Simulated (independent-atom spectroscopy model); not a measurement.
**Simulated characterisation of Ca₃Cr₃N₅**

Density 3.956 g/cm³ (from a DFT-relaxed cell); formula mass 346 g/mol; mass fractions Ca 34.7 %, Cr 45.0 %, N 20.2 %.

**Photoelectron survey.** Simulated without chemical shifts from Dirac-Slater cross sections, dipole angular factors and TPP-2M paths; analyser transmission is flat. The TPP-2M gap parameter is set to 0, which shortens the paths if the solid is an insulator. Listed are full shells bound by more than 14 eV, with kinetic energy above 150 eV and area above 1 % of the strongest (a doublet is listed only if both partners pass the cuts on binding and kinetic energy, and then whole if its stronger partner passes 1 %); Auger lines and the 2s levels of N, O and F are left out, and shallow levels are bands in real solids.

Conditions: photon energy 1486.7 eV, 90° between source and analyser.

Peaks as binding energy (eV) (assignment, relative intensity): 25.4 (Ca 3p, 9.2), 42.2 (Cr 3p, 21.8), 44.3 (Ca 3s, 7.2), 74.1 (Cr 3s, 12.1), 346.2 (Ca 2p3/2, 50.4), 349.7 (Ca 2p1/2, 25.8), 401.6 (N 1s, 49.5), 438.4 (Ca 2s, 42.2), 574.1 (Cr 2p3/2, 100.0), 583.8 (Cr 2p1/2, 51.3), 696.0 (Cr 2s, 51.9).

**X-ray fluorescence.** Calculated with the Sherman equation for a thick sample under monochromatic light: primary fluorescence only, ideal detector. Only a fixed set of main lines is modelled (Kα, Kβ; from Sc Lℓ, Lη, Lα, Lβ1-4,6,15, Lγ1-3; from Gd Mα and Mβ, which are rough), and Siegbahn partners within 80 eV are merged at their weighted mean. Lines under 1 keV or 0.3 % are left out.

Conditions: 8.048 keV photons, incidence 45°, take-off 45° from the surface.

```tsv
energy (keV)	assignment	relative intensity	depth (μm)
3.690	Ca Kα1,2	34.7	5.1
4.013	Ca Kβ1,3	4.9	5.7
5.412	Cr Kα1,2	100.0	4.6
5.947	Cr Kβ1,3	14.7	5.3
```

The depth is the 1/e sampling depth of each line in this geometry.
